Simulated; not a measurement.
The relaxed structure here is a generated cell of Bi: the first start was made by placing the elements on the sites of a structure type, and the end was not matched to a known phase here, so it may be hypothetical. Known forms of Bi include space group No. 166.

A relaxed structure of Bi. The numbers are results of r2SCAN (plane waves to 500 eV, PAW, scalar-relativistic), not measurements.

```
CELL_PARAMETERS angstrom
     -3.15907     3.15907     1.67771
      3.15907    -3.15907     1.67771
      3.15907     3.15907    -1.67771
ATOMIC_POSITIONS crystal
  Bi 0.75000 0.25000 0.50000
  Bi 0.00000 0.00000 0.00000
```

Task: Determine the symmetry and give the standard cell with its independent sites.

Result: Space group I4₁/amd, origin choice 1 (No. 141); a = b = 6.318 Å, c = 3.355 Å, α = β = γ = 90.00°

```csv
atom,site,symmetry,x,y,z
Bi,4a,-4m2,0.0000,0.0000,0.0000
```

This is the AFLOW prototype A_tI4_141_a (A5, as in Sn).

Task: Give the shortest distances between elements (the closest pairs, up to four, under 3.6 Å).

Result: Bi–Bi 3.27 Å.

- Volume per atom = 33.49 Å³
- Band gap = zero (metallic)
- Density of states at the Fermi level = about 0.59 states/eV/atom (0.05 eV Fermi–Dirac broadening, 16×16×16 k-mesh)

No spin polarisation in the result.

The run could not lose the symmetry of its start: the end is stationary, and may be a saddle point rather than a minimum.

All atoms sit on sites fixed by symmetry, so only the cell could relax.
